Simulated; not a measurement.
Q: LaAs (rock salt, Fm-3m) is relaxed with PBE (plane waves, PAW). What lattice parameters of the conventional cell result?

A: a = 6.194 Å.

Q: Is it a metal or does it have a gap at this level?

A: No gap at this level.

The workflow started from an entry of the Crystallography Open Database (COD). Its standing as an ambient phase is unchecked. Symmetry was held in the PBE relaxation; whether a distortion lowers the energy is not shown. A small band overlap can be real or an error of a semilocal functional. Spin–orbit coupling is left out wherever it is not named.

Potentials: the later of the program's two PAW sets.
